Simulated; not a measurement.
## Ta3AlN4 and its competing phases

Computed with DFT PBE, scalar-relativistic, plane waves, PAW. All cells share a 420 eV cutoff and Γ-centred k meshes spaced at most about 0.3 Å⁻¹ (about 0.25 or finer for metals, 2π included). No spin polarisation.

Formation energies are uncorrected and refer to the elements' standard structures at the same level (N₂ as a molecule).

All energies are static (0 K, no zero-point motion). Spin–orbit coupling, which can matter for Ta, is left out.

The competitors are the elements and 11 reference phases of this chemical system (from databases or known types, among them AlN, Ta2Al, Ta2N, Ta3N, Ta3N5, Ta4N3, Ta4N5, Ta5Al3), relaxed at the same level; other known phases may be missing.

The candidate was reached from: Ta and Al ordered on tungsten carbide sites.

Space group P-6m2 (No. 187). a = 2.934 Å, b = 2.934 Å, c = 11.264 Å, α = 90.00°, β = 90.00°, γ = 120.00°
```
atom  site  symmetry       x       y       z
  Ta    2g       3m. 0.0000  0.0000  0.2425
  Ta    1b      -6m2  0.0000  0.0000  0.5000
  Al    1a      -6m2  0.0000  0.0000  0.0000
   N    2i       3m. 0.6667  0.3333  0.8861
   N    2i       3m. 0.6667  0.3333  0.3714
```

The lowest competing mixture at this composition:

```
phase       space group             source  share of atoms  ΔE_f (eV/atom)
  AlN  P6_3mc (No. 186)                COD          0.2500          -1.368
  TaN   P-62m (No. 189)  Materials Project          0.7500          -1.164
```

Problem. What are the hull's energy here, the candidate's formation energy and its margin?

Solution. The hull lies at -1.215 eV/atom, the weighted sum of the last column. The candidate has -0.977 eV/atom, which is 0.24 eV/atom above it. The candidate matches no cell in the subsets of the Crystallography Open Database and the Materials Project at hand. A phase this far over the hull is unlikely to be made.
